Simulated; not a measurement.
SiBCN:
```
SiBCN
1.0
    1.41513     0.81703     4.64194
   -1.41513     0.81703     4.64194
    0.00000    -1.63406     4.64194
B N Si C
1 1 1 1
Cartesian
  0.00000   0.00000  13.84668
  0.00000   0.00000   1.65354
  0.00000   0.00000   7.02157
  0.00000   0.00000   8.81174
```

Cartesian axes are those of the cell as given.

Problem. Give the high-frequency dielectric tensor and the Born effective charge tensors of the independent atoms from DFPT, PBEsol (plane waves, PAW).

Solution. 
ε∞:
```
6.13  0.00  0.00
0.00  6.13  0.00
0.00  0.00  6.70
```
Z* of atom 1 (B), rows: field, columns: displacement, in e:
```
1.36  0.00  0.00
0.00  1.36  0.00
0.00  0.00  1.90
```
Z* of atom 2 (N), rows: field, columns: displacement, in e:
```
-2.36   0.00   0.00
 0.00  -2.36   0.00
 0.00   0.00  -3.11
```
Z* of atom 3 (Si), rows: field, columns: displacement, in e:
```
3.17  0.00  0.00
0.00  3.17  0.00
0.00  0.00  3.05
```
Z* of atom 4 (C), rows: field, columns: displacement, in e:
```
-2.17   0.00   0.00
 0.00  -2.17   0.00
 0.00   0.00  -1.84
```

Space group R3m. The start of the workflow was typed in or built on a structure type; neither database checked (COD, Materials Project) lists it. Its standing as an ambient phase is unchecked. Symmetry was held in the PBEsol relaxation; of distortions, only those at the zone centre were tested. The volume moved by -19 % from the start of the relaxation.

Potentials: the earlier of the program's two PAW sets. The files were generated under PBE; for other functionals the program regenerates the frozen cores, and for LDA and PBEsol the local potential too.
